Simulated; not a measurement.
Relaxed-ion elastic tensor of C in space group P6_3/mmc (No. 194; C on 4f, C on 4f, C on 4e) in GPa (Voigt order), PBEsol (plane waves, PAW); density 3.55 g/cm³, 5.61 Å³ per atom.

```
1190   108  50.7   0.0   0.0   0.0
 108  1190  50.7   0.0   0.0   0.0
50.7  50.7  1260   0.0   0.0   0.0
 0.0   0.0   0.0   487   0.0   0.0
 0.0   0.0   0.0   0.0   487   0.0
 0.0   0.0   0.0   0.0   0.0   540
```

**Question.** Is the crystal mechanically stable?

**Answer.** Yes: the smallest eigenvalue of C is 487 GPa.

**Question.** Work out the Voigt, Reuss and Hill averages.

**Answer.** K_V = 450, K_R = 450, K_H = 450; G_V = 531, G_R = 528, G_H = 529 GPa.

**Question.** Give Young's modulus, Poisson's ratio, Pugh's ratio and the universal anisotropy index.

**Answer.** E = 9KG/(3K + G) = 1140 GPa; ν = 0.08; K/G = 0.85 (brittle by the Pugh limit of 1.75); A_U = 5G_V/G_R + K_V/K_R − 6 = 0.03.

**Question.** Estimate the sound speeds and the Debye temperature.

**Answer.** v_l = √((K + 4G/3)/ρ) = 18000 m/s, v_t = √(G/ρ) = 12200 m/s, mean 13300 m/s; Θ = (h/k)(3n/4πV)^(1/3) v_m = 2230 K.

**Question.** Solve the Christoffel equation for the three sound speeds along x, y, z.

**Answer.** Eigenvalues of C_ijkl n_j n_l equal ρv². In km/s, slowest first: x 11.71, 12.33, 18.29; y 11.71, 12.33, 18.29; z 11.71, 11.71, 18.80.

**Question.** How much does each axis shrink under pressure?

**Answer.** Linear compressibilities β_i = Σ_j S_ij (j = 1 to 3): x 0.74, y 0.74, z 0.74 per TPa.

The first step of the workflow began from a Materials Project structure, measured or hypothetical. Its sites differ from those of the usual phase in this space group: another stacking or structure type. The PBEsol relaxation kept the symmetry of its start; whether a distortion lowers the energy is not shown.

Potentials: the earlier of the program's two PAW sets. The files were generated under PBE; for other functionals the program regenerates the frozen cores, and for LDA and PBEsol the local potential too.
